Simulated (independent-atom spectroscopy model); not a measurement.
Angle-resolved photoemission from 0.72 nm AlAs on SiC

Calculated: angle-resolved photoelectron peak ratio of a uniform film on a substrate, with effective attenuation lengths from TPP-2M inelastic mean free paths (nominal band gaps) corrected for elastic scattering by the single-scattering albedo, Dirac-Hartree-Slater cross sections, magic-angle geometry in the dipole approximation. Angles are from the surface normal. Film AlAs (3.62 g/cm³) on SiC (3.21 g/cm³), photon energy 1486.7 eV, peaks As 3p3/2 (film) and C 1s (substrate).

Attenuation lengths: 2.60 nm for the film peak in the film, 2.36 nm for the substrate peak in the film and 2.32 nm in the substrate.

The ratio is R = R∞·[1 − exp(−d/(L_f cos θ))]/exp(−d/(L_s cos θ)), with L_f and L_s the first two lengths and R∞ = 1.344 the ratio of the bulk signals, which holds the third.

```
emission angle (°)  film/substrate ratio
                 0                 0.442
                10                 0.450
                20                 0.475
                30                 0.524
                40                 0.608
                45                 0.671
                50                 0.757
                55                 0.877
```
